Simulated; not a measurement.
NaCl (rock salt, Fm-3m) at seven volumes, the unnamed program at the r²SCAN level (PAW), scaled uniformly. One row is withheld.

| V (Å³/atom) | P (GPa) | gap on the k-mesh (eV) |
|---|---|---|
| 20.059 | 3.24 | 6.40 |
| 20.720 | 1.97 | 6.25 |
| 21.382 | ? | ? |
| 22.043 | 0.00 | 5.97 |
| 22.704 | -0.76 | 5.85 |
| 23.366 | -1.39 | 5.73 |
| 24.027 | -1.93 | 5.63 |

Problem. Fit the shown pressures and predict the withheld one.

Solution. P = (3/2)B₀(x^(7/2) − x^(5/2))[1 + (3/4)(B′ − 4)(x − 1)] with x = (V₀/V)^(2/3). Least squares on the six rows gives V₀ = 22.043 Å³/atom, B₀ = 27.5 GPa, B′ = 4.75. At V = 21.382, x = 1.0205 and P = 0.90 GPa. The run itself gave 0.90 GPa.

Problem. Do the same for the gap.

Solution. A parabola in y = ln(V/V₀) gives E_g = 5.97 + (-4.3)y + (3)y² eV; at y = -0.0304 that is 6.10 eV. The run gave 6.10 eV.

Symmetry was held in the r²SCAN relaxation.

Potentials: the later of the program's two PAW sets.
